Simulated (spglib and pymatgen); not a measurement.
```cif
data_CaO3Ti
_chemical_formula_sum 'Ca1 Ti1 O3'
_space_group_name_H-M_alt 'Pm-3m'
_space_group_IT_number 221
_space_group_name_Hall '-P 4 2 3'
_cell_length_a 3.88947
_cell_length_b 3.88947
_cell_length_c 3.88947
_cell_angle_alpha 90.000
_cell_angle_beta 90.000
_cell_angle_gamma 90.000
loop_
_atom_site_label
_atom_site_type_symbol
_atom_site_symmetry_multiplicity
_atom_site_Wyckoff_symbol
_atom_site_fract_x
_atom_site_fract_y
_atom_site_fract_z
_atom_site_occupancy
Ca1 Ca 1 b 0.50000 0.50000 0.50000 1
Ti1 Ti 1 a 0.00000 0.00000 0.00000 1
O1 O 3 d 0.00000 0.00000 0.50000 1
```

**Question.** How many optical modes are there at Γ, of which symmetry, and which show in IR and Raman spectra?

**Answer.** Point group m-3m, 5 atoms in the primitive cell, 15 modes. Γ = 4T1u + T2u. Acoustic: T1u. IR active: 3T1u. Raman active: none. Silent: T2u. (Labels as in phonopy's character tables, standard setting.)

Structure: Materials Project mp-5827, relaxed with DFT. Worked out with spglib and pymatgen to 0.01 Å.
